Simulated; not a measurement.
# From formation energies to a reaction energy: RbCu2Au

Theory: DFT PBE, scalar-relativistic, plane waves, PAW. All cells share a 420 eV cutoff and Γ-centred k meshes spaced at most about 0.3 Å⁻¹ (about 0.25 or finer for metals, 2π included). No spin polarisation.

Energies over the elements count from the elements' standard structures at the same level, with no fitted energy shifts.

These are static total energies at zero pressure. Spin–orbit coupling, which can matter for Au, is left out.

A trial structure of RbCu2Au (reached from: close-packed layers stacked ABCB; relaxed: space group P3m1 (No. 156), a = 3.839 Å, c = 7.768 Å) has a formation energy of 0.398 eV/atom. At its composition the lowest mixture among the elements and 7 reference phases computed alike (others may be missing) consists of these:

```
       phase   source  ΔE_f (eV/atom)
  Cu (solid)  element           0.000
RbAu (Pm-3m)      COD          -0.272
```

Question: Write the balanced decomposition and find its energy per atom, per formula unit and per mole of formula units.

Answer: Balancing Rb, Cu and Au gives RbCu2Au → 2 Cu + RbAu. The left side holds 4 atoms, and the products take 2/4 (Cu) and 2/4 (RbAu) of them. The mixture therefore lies at 2/4 × (0.000) + 2/4 × (-0.272) = -0.136 eV/atom. The reaction energy is -0.136 − (0.398) = -0.534 eV/atom. Times 4 atoms that is -2.136 eV per RbCu2Au, and times 96.485 it is -206 kJ per mole of RbCu2Au. Decomposition is downhill, so the trial structure is unstable against this mixture.
